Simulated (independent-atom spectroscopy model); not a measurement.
Simulated: angle-resolved photoelectron peak ratio of a uniform film on a substrate, with effective attenuation lengths from TPP-2M inelastic mean free paths (nominal band gaps) corrected for elastic scattering by the single-scattering albedo, Dirac-Hartree-Slater cross sections, magic-angle geometry in the dipole approximation. Angles are from the surface normal. Film ZrO₂ (5.62 g/cm³) on Al₂O₃ (3.95 g/cm³), photon energy 1486.7 eV, peaks Zr 3p3/2 (film) and Al 2s (substrate).

Attenuation lengths: 1.84 nm for the film peak in the film, 2.13 nm for the substrate peak in the film and 2.81 nm in the substrate.

**Question.** The model is R = R∞·[1 − exp(−d/(L_f cos θ))]/exp(−d/(L_s cos θ)), with L_f and L_s the lengths of the film and substrate peaks in the film, and R∞ = 2.629 the ratio of the two bulk signals. How thick is the film?

```csv
emission angle (°),film/substrate ratio
0,17.9
10,18.6
20,20.7
30,25.3
40,35.1
45,44.2
50,59.4
55,87.7
```

**Answer.** d = 4.3 nm. At normal emission 1 − exp(−d/L_f) = 0.903 and exp(−d/L_s) = 0.132, which gives R ≈ 17.9.
